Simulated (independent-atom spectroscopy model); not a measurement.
Simulated ion backscattering from a thin film (Rutherford cross sections with L'Ecuyer screening, mean atomic weights, no energy loss or resonances); ideal resolution, and atoms about as light as the ion give no peak. Conditions: 0.3 MeV ¹H ions, scattering angle 170°.

Question: Which composition gives this spectrum?

```
energy (keV)  relative intensity
       264.8                71.0
       270.8               100.0
       279.3                62.2
```

In this model the signal per atom, relative to the largest, is 0.381 for the peak at 264.8, 0.536 for the peak at 270.8, 1.00 for the peak at 279.3.

A. KFe₂S₂
B. KFeS₂
C. KFe₂S₃
D. K₃FeS₃

Answer: D. Assignments: 264.8 S, 270.8 K, 279.3 Fe. Intensity over signal per atom gives S 71.0/0.381 ≈ 190, K 100.0/0.536 ≈ 190, Fe 62.2/1.00 ≈ 62, in the ratio 3 : 3 : 1.
